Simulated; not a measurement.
**ThN in the CrB-type structure**

Computed with an electronic-structure code (plane waves, PAW, 420 eV cutoff): PBEsol, scalar-relativistic, no spin polarisation, Γ-centred 10×10×8 mesh, 0.05 eV Gaussian smearing. The datasets are the program's generated set soft_2.

```cif
data_structure
_symmetry_space_group_name_H-M 'P 1'
_symmetry_Int_Tables_number 1
_cell_length_a 5.7996
_cell_length_b 5.7996
_cell_length_c 3.6253
_cell_angle_alpha 90.000
_cell_angle_beta 90.000
_cell_angle_gamma 145.273
_cell_volume 69.46
loop_
_atom_site_label
_atom_site_type_symbol
_atom_site_fract_x
_atom_site_fract_y
_atom_site_fract_z
_atom_site_occupancy
Th1 Th 0.86213 0.13787 0.25000 1
Th2 Th 0.13787 0.86213 0.75000 1
N1 N 0.63447 0.36553 0.25000 1
N2 N 0.36553 0.63447 0.75000 1
```

This is a trial structure; measured cells of the compound in the Crystallography Open Database are in space group Fm-3m (rock salt).

The cell is relaxed to zero pressure at this level.

Path: Γ–Y–C0 | Σ0–Γ–Z–A0 | E0–T–Y | Γ–S–R–Z–T, with Γ = (0.000, 0.000, 0.000), Y = (-0.500, 0.500, 0.000), C0 = (-0.274, 0.726, 0.000), Σ0 = (0.274, 0.274, 0.000), Z = (0.000, 0.000, 0.500), A0 = (0.274, 0.274, 0.500), E0 = (-0.274, 0.726, 0.500), T = (-0.500, 0.500, 0.500), S = (0.000, 0.500, 0.000), R = (0.000, 0.500, 0.500) in reciprocal vectors of the calculation's cell.

Task: Is it a metal or an insulator, and if it has a gap, where are the band edges on this path?

Result: A metal: bands cross the Fermi level.

Bands as a text map, energy in eV from the Fermi level (dashes), each leg drawn with the same width:
```
  3.75 |** ********************* *          **************       *****  
  3.50 |  **************    *** *************  **   *************     **
  3.25 |***    *  ***** **************   *****   *** *******************
  3.00 |**********     ******** *  *******  ******* *     ***   *       
  2.75 |******** ***** *******   ********   ********     ***** *        
  2.50 |*********     ****** *    *     ***** ************    *      ***
  2.25 | ***   **********   **************  **     ******************   
  2.00 |  ************      ** **     * * ** * **    *****     *********
  1.75 |  * *********  *      *     **   ********   * ****          ****
  1.50 |**  ***  *   **  ***   *   *        *   ***   **  *     ****    
  1.25 |   *          *      ** ***        *         *  * **  **   **   
  1.00 |  * *** ****** **    * *          *    **  **      ***  ***  ***
  0.75 |**     *  *  ** ***** * *        * ****  **** ***      *        
  0.50 | *      *     **      *             **      **                  
  0.25 |*      * *       ***     *            *  **      *              
  0.00 |-----**--------*-----*----------*------**--------*----*---------
 -0.25 |    *           *   *                      **     *             
 -0.50 |****             *** *    *          *   **       *  *          
 -0.75 |        *                  *   *                   **           
 -1.00 |                            ***                                 
 -1.25 |                *   *                      *                    
 -1.50 |       *                              *             **          
 -1.75 |                          *****                    **           
 -2.00 |**** **          ***                   ****          *          
 -2.25 |*******          **       *   *        ****        *  *         
 -2.50 |*      *         ****          *      *  **       *             
 -2.75 | ***************** ***   *            *** ***    *    *         
 -3.00 |*  **** *       ****  *        *     ******* **** *             
        Γ    Y     CΣ     Γ    Z    AE    T     YΓ     S    R    Z     T
```

A formal count (Th⁴⁺, N³⁻) leaves 1 electron a formula unit beyond the anions' closed shells. It goes into the bands above the anion p states, which fits the metal found.

Scalar-relativistic only: spin–orbit splittings of the heavy atoms' levels are missing.

Timing: the PBEsol single point behind this (4 atoms in its input) took 18 s of wall time on 4 threads of Arm Neoverse V2, with a peak memory of 0.82 GiB. The command was `dft run input.yaml --threads 4 --pin off --max-ram 4096MiB --backend cpu --events-out ev --progress --plain --runs-dir out`. The host was shared, so the time is rough. The program was a development build.
